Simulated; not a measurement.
**Question.** ScBRh₃ (cubic perovskite, space group No. 221) is relaxed with plane-wave PAW PBEsol. What lattice parameters of the conventional cell result?

**Answer.** a = 4.070 Å.

**Question.** Is it a metal or does it have a gap at this level?

**Answer.** No gap at this level.

Space group Pm-3m (cubic perovskite). The workflow started from an entry of the Crystallography Open Database (COD). Whether it is the stable phase at ambient conditions was not checked. The PBEsol relaxation kept the symmetry of its start; of distortions, only those at the zone centre were tested. The run is not spin-polarised. Spin–orbit coupling is left out wherever it is not named.

Potentials: the later of the program's two PAW sets.
